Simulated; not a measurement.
# CuH₄Cl₂O₂: when does the gas leave?

These are results of an electronic-structure code, DFT PBE+U+D3(BJ), scalar-relativistic, plane waves, PAW, not measurements.

Cutoff 420 eV; k points 4×6×4 on the computed 18-atom cell (Γ-centred); Gaussian smearing, width 0.02 eV; U_eff Cu 4.00 eV on the d shells (Löwdin-orthogonalised atomic orbitals); collinear spin from starting moments 0.7 0.7 0 0 0 0 0 0 0 0 0 0 0 0 0 0 0 0 μB for the host; each changed cell takes a mesh and smearing chosen by its own gap and starts from the host's moments or customary ones, or runs without spin. Cells and atoms are relaxed to the nearest stationary point that keeps the symmetry of their start (forces under 0.02 to 0.04 eV/Å, stress under 0.1 to 0.2 GPa); energies are at zero smearing, without zero-point or thermal terms.

Relaxed start:

```
Cu H Cl O
1.0
     7.97323    0.00000    0.00000
     0.00000    3.78607    0.00000
     0.00000    0.00000    7.33952
Cu H Cl O
2 8 4 4
Direct
  0.00000 0.00000 0.00000
  0.50000 0.00000 0.50000
  0.31546 0.13319 0.08600
  0.18454 0.13319 0.41400
  0.18454 0.86681 0.58600
  0.31546 0.86681 0.91400
  0.68454 0.86681 0.91400
  0.81546 0.86681 0.58600
  0.81546 0.13319 0.41400
  0.68454 0.13319 0.08600
  0.00000 0.37332 0.24662
  0.50000 0.37332 0.25338
  0.50000 0.62668 0.74662
  0.00000 0.62668 0.75338
  0.24417 0.00000 0.00000
  0.25583 0.00000 0.50000
  0.75583 0.00000 0.00000
  0.74417 0.00000 0.50000
```

Energies to move one molecule from the solid into the gas, both solids relaxed:

| case | gas | cell with it | cell without | ΔE (eV a molecule) | kJ/mol |
| --- | --- | --- | --- | --- | --- |
| 1 | H2O | Cu2H8Cl4O4 | Cu2Cl4 | 0.66 | 64 |

Problem. Estimate the temperature at which the gas pressure reaches 1 bar, and the pressure at 298 K.

Solution. At equilibrium ln(p/1 bar) = ΔS/R − ΔH/RT, so T(1 bar) = ΔH/ΔS. A molecule built into the crystal keeps only librations and soft vibrations; as in salt hydrates and ammines, take ΔS as three quarters of the gas's standard entropy (H2O 188.8 J/(mol K) at 298 K and 1 bar). Taking ΔH ≈ ΔE:
```json
{"case": "1", "ΔS (J/(mol K))": "142", "T at 1 bar (K)": "450", "log₁₀ p(298 K)/bar": "-3.8"}
```

All pressures lie under 1 bar, so under 1 bar of the gas it stays bound at room temperature; in open air the gas's partial pressure there decides. An error of 0.1 eV moves T by about 70 K and the pressure by a factor of 50. Zero-point and thermal terms usually lower ΔH by a few kJ/mol, and where the emptied solid would recrystallise the true ΔH is smaller than this topotactic one.

The state reached may not be the lowest one.

Cost: 2 runs of about 16 core-minutes in all, on Intel Xeon Platinum 8488C (Sapphire Rapids) (shared hosts).